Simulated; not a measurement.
Input file for the program:

Input:
```yaml
crystal:
  lattice:
    - [3.4320337029, 0.0, 0.0]
    - [0.0, 3.4320337029, 0.0]
    - [0.0, 0.0, 7.9669773805]
  atoms:
    - { symbol: Y, position: [0.0, 0.5, 0.6682496901] }
    - { symbol: Y, position: [0.5, 0.0, 0.3317503099] }
    - { symbol: Ge, position: [0.0, 0.0, 0.0] }
    - { symbol: Ge, position: [0.5, 0.5, 0.0] }
    - { symbol: O, position: [0.5, 0.0, 0.6118848298] }
    - { symbol: O, position: [0.0, 0.5, 0.3881151702] }
kpoints:
  mp_grid: { grid: [12, 12, 5] }
basis: { xc_grid: 2 }
hamiltonian:
  xc: pbesol
  pseudopotentials: { paw: { folder: ./paw }, kind: paw }
scf:
  occupations: { method: gaussian, width: 0.05 }
relax:
  f_tol: 0.002
  max_steps: 60
  cell: { stress_tol: 0.015 }
output: { eigenvalues: true }
```

Output (shortened):

```
Pseudopotential: Y, paw, valence charge 11
Pseudopotential: Ge, paw, valence charge 14
Pseudopotential: O, paw, valence charge 6
Functional definition: PBEsol
Crystal: 6 atoms, lattice volume = 93.842 Å³
Basis set: ecut = 420 eV, 1855 PW (Γ), exchange–correlation on 48×48×108 points (8 copies of the dense FFT grid, shifted against one another)
Bands: 38, of which v1, the nominal top of the filled ones, is band 31 counted from 1 (30 counted from 0)
Symmetry: 16 space group operations
Space group: P4/nmm (ITA 129), of the structure as read, at distance tolerance 4.5e-5 Å
k-points: 84 of 720
SCF 1 converged in 11 iterations: F = -17226.141506 eV  dr2 = 2.15e-8
relax step   1: F+E_penalty+E_count = -17226.14150608 eV  Δ(F+E_penalty+E_count) = +0.000e0 eV  max|allowed force component| = 8.508e-2 eV/Å  Δτ_max = 0.0000 Å  P = +0.108 GPa  Ω = 93.842 Å³  (11 SCF iters, dr2 threshold 1.00e-7 eV, accepted)
Crystal: 6 atoms, lattice volume = 93.424 Å³
the search or the solves at the SCF's close seem to have found levels that the self-consistency loop had missed (the run counts 1) …
SCF 2 converged in 7 iterations: F = -17226.134557 eV  dr2 = 4.07e-7
relax step   2: F+E_penalty+E_count = -17226.13455712 eV  Δ(F+E_penalty+E_count) = +6.949e-3 eV  max|allowed force component| = 3.075e-1 eV/Å  Δτ_max = 0.0228 Å  P = +0.414 GPa  Ω = 93.424 Å³  energy of the carried Pulay correction = +4.556e-4 eV  (7 SCF …
Crystal: 6 atoms, lattice volume = 93.848 Å³
the search or the solves at the SCF's close seem to have found levels that the self-consistency loop had missed (the run counts 2) …
SCF 3 converged in 11 iterations: F = -17226.141923 eV  dr2 = 3.13e-12
relax step   3: F+E_penalty+E_count = -17226.14192251 eV  Δ(F+E_penalty+E_count) = -4.164e-4 eV  max|allowed force component| = 8.642e-3 eV/Å  Δτ_max = 0.0043 Å  P = +0.038 GPa  Ω = 93.848 Å³  energy of the carried Pulay correction = -6.178e-6 eV  (11 SCF iters, accepted)
Crystal: 6 atoms, lattice volume = 93.863 Å³
SCF 4 converged in 5 iterations: F = -17226.141913 eV  dr2 = 3.20e-9
relax step   4: F+E_penalty+E_count = -17226.14191300 eV  Δ(F+E_penalty+E_count) = +9.515e-6 eV  max|allowed force component| = 4.363e-3 eV/Å  Δτ_max = 0.0004 Å  P = +0.009 GPa  Ω = 93.863 Å³  energy of the carried Pulay correction = -2.274e-5 eV  (5 SCF …
Crystal: 6 atoms, lattice volume = 93.876 Å³
SCF 5 converged in 5 iterations: F = -17226.141899 eV  dr2 = 2.61e-9
relax step   5: F+E_penalty+E_count = -17226.14189909 eV  Δ(F+E_penalty+E_count) = +1.391e-5 eV  max|allowed force component| = 1.757e-3 eV/Å  Δτ_max = 0.0002 Å  P = -0.016 GPa  Ω = 93.876 Å³  energy of the carried Pulay correction = -3.754e-5 eV  (5 SCF …
Crystal: 6 atoms, lattice volume = 93.865 Å³
SCF 6 converged in 4 iterations: F = -17226.141914 eV  dr2 = 2.10e-9
relax step   6: F+E_penalty+E_count = -17226.14191385 eV  Δ(F+E_penalty+E_count) = -1.476e-5 eV  max|allowed force component| = 1.048e-4 eV/Å  Δτ_max = 0.0001 Å  P = -0.001 GPa  Ω = 93.865 Å³  energy of the carried Pulay correction = -2.484e-5 eV  (4 SCF …
Crystal: 6 atoms, lattice volume = 93.865 Å³
SCF 7 converged in 6 iterations: F = -17226.141921 eV  dr2 = 1.57e-12
relax step   7: F+E_penalty+E_count = -17226.14192059 eV  Δ(F+E_penalty+E_count) = -6.737e-6 eV  max|allowed force component| = 1.016e-4 eV/Å  Δτ_max = 0.0000 Å  P = -0.001 GPa  Ω = 93.865 Å³  stress off target by 1.09e-2 GPa  SCF on the basis re-selected at …
SCF converged after 6 iterations
Free energy (F): -17226.141921 eV
Harris-Foulkes:  -17226.141921 eV  (|F-HF|=7.28e-12)
Internal energy: -17226.139508 eV  (E = F + TS)
E sigma→0 (E₀):  -17226.140714 eV
Entropy (-TS):   -0.002412 eV (-0.402 meV/atom)
Fermi energy:    12.539534 eV
--- Per-component energies (eV) ---
  E_band       = -322.091902
  E_kinetic    = 1160.073979
  E_local      = -5810.052112  (includes V_loc(G=0)·N_el)
  E_nonlocal   = 597.911727
  E_hartree    = 2602.321831
  E_xc         = -644.665777
  E_vxc        = -730.269418  (∫ρ·V_xc dr)
  E_paw        = -9783.361715  (= ΣΔE_a)
  E_vpaw       = -744.401354  (= ΣTr[D̂ρ^β])
  E_aug_tail   = 0.001600  (compensation charges beyond the density's cutoff)
  E_ewald      = -5350.573039
  E_core_change = 2.203998  (= ΣΔE_core)
  E_smearing   = -0.002412  (= −TS)
  E_closure    = 0.000000  (closes the sum)
  Σ components = -17226.141921   (vs F -17226.141921, Δ=0.00e0)
--- Forces (eV/Å), atoms counted from 1 ---
  atom   1  Y      0.00000000     0.00000000     0.00009116
  atom   2  Y      0.00000000     0.00000000    -0.00009116
  atom   3  Ge     0.00000000     0.00000000     0.00000000
  atom   4  Ge     0.00000000     0.00000000     0.00000000
  atom   5  O      0.00000000     0.00000000     0.00010157
  atom   6  O      0.00000000     0.00000000    -0.00010157
  max |Σ_I F_I| component: 0.00e0 eV/Å
--- Stress (GPa, compression-positive) ---
       -0.006296       0.000000       0.000000
        0.000000      -0.006296       0.000000
        0.000000       0.000000       0.010888
  P = ⅓ Tr σ = -0.0006 GPa (-0.006 kbar)
--- Band table (eV; the first three rows and the last of 84) ---
  k-point 0: bands = ["-29.9902", "-29.9372", "-12.1121", "-11.9377", "-11.7977", "-11.7124", "-11.7124", "-11.5349", "-11.5349", "-11.5242", "-11.4871", "-11.3576", "-10.5714", "-9.9628", "-9.8816", "-9.8816", "-9.7725", "-9.7725", "-5.7608", "-5.7262", …
  k-point 1: bands = ["-29.9901", "-29.9372", "-12.1121", "-11.9379", "-11.7975", "-11.7124", "-11.7124", "-11.5349", "-11.5349", "-11.5242", "-11.4871", "-11.3576", "-10.5677", "-9.9679", "-9.8808", "-9.8808", "-9.7733", "-9.7733", "-5.7608", "-5.7202", …
  k-point 2: bands = ["-29.9901", "-29.9373", "-12.1121", "-11.9383", "-11.7973", "-11.7124", "-11.7124", "-11.5349", "-11.5349", "-11.5242", "-11.4871", "-11.3576", "-10.5616", "-9.9764", "-9.8795", "-9.8795", "-9.7745", "-9.7745", "-5.7608", "-5.7105", …
  k-point 83: bands = ["-29.8807", "-29.8807", "-11.9199", "-11.9199", "-11.7526", "-11.7526", "-11.6831", "-11.6831", "-11.5167", "-11.5167", "-11.4778", "-11.4778", "-10.3474", "-10.3474", "-10.1703", "-10.1703", "-10.1192", "-10.1192", "-5.6864", …
--- Relaxed structure (6 steps of the walk, 5 accepted, 1 SCFs on fresh bases) ---
  F+E_penalty+E_count = -17226.14192059 eV   max|allowed force component| = 1.016e-4 eV/Å   (the final SCF, on the basis selected at the relaxed cell)
  cell:  # Å, volume = 93.8647 Å³
    - [3.433238474863464, 0.0, 0.0]
    - [0.0, 3.433238474863464, 0.0]
    - [0.0, 0.0, 7.9633243237876705]
  atoms:
    - { symbol: Y, position: [0.0, 0.5, 0.6688230528086656] }
    - { symbol: Y, position: [0.5, 0.0, 0.33117694719133434] }
    - { symbol: Ge, position: [0.0, 0.0, 0.0] }
    - { symbol: Ge, position: [0.5, 0.5, 0.0] }
    - { symbol: O, position: [0.5, 0.0, 0.6117845181969729] }
    - { symbol: O, position: [0.0, 0.5, 0.38821548180302723] }
```

Cost: about 4 core-minutes (a rough figure) on shared cores.

The start of the workflow was typed in or built on a structure type; neither database checked (COD, Materials Project) lists it. Whether it is the stable phase at ambient conditions was not checked. The cell was relaxed with PBEsol under the symmetry of its start; its stability against distortions is not shown here. The run is not spin-polarised. Spin–orbit coupling is left out wherever it is not named.

Potentials: the earlier of the program's two PAW sets. The files were generated under PBE; for other functionals the program regenerates the frozen cores, and for LDA and PBEsol the local potential too.

The program is a plane-wave DFT code.
